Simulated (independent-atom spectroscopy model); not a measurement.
Hf₃Al₃C₅: ion backscattering

Material: Hf₃Al₃C₅, density 8.643 g/cm³ (from a DFT-relaxed cell). Calculated for a thin film: kinematic factor at the mean atomic weight, Rutherford cross section in the laboratory frame with L'Ecuyer screening, area = atoms × cross section. Energy loss, isotope splitting and nuclear resonances are left out, resolution is ideal, and atoms about as light as the ion give no peak.

Conditions: 2.3 MeV ⁴He ions, scattering angle 170°.

```tsv
energy (keV)	assignment	relative intensity	kinematic factor	cross section (b/sr)
581	C	0.93	0.2526	0.0284
1271	Al	3.2	0.5525	0.161
2104	Hf	100.0	0.9148	5.09
```
